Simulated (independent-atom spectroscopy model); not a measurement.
**Ion backscattering of NbMoS₃**

Material: NbMoS₃, density 5.393 g/cm³ (from a DFT-relaxed cell). Simulated ion backscattering from a thin film (Rutherford cross sections with L'Ecuyer screening, mean atomic weights, no energy loss or resonances); ideal resolution, and atoms about as light as the ion give no peak.

Input settings:

```yaml
task: "rbs"
elements: ["Nb", "Mo", "S"]
counts: [1, 1, 3]
density: 5.393   # g/cm^3
ion: "He"
ion_energy: 1.0   # MeV
scattering_angle: 150   # deg
```

Conditions: 1 MeV ⁴He ions, scattering angle 150°.

```
energy (keV)  assignment  relative intensity  kinematic factor  cross section (b/sr)
         626           S                42.9            0.6259                  1.48
         851          Nb                95.3            0.8514                  9.83
         856          Mo               100.0            0.8557                  10.3
```
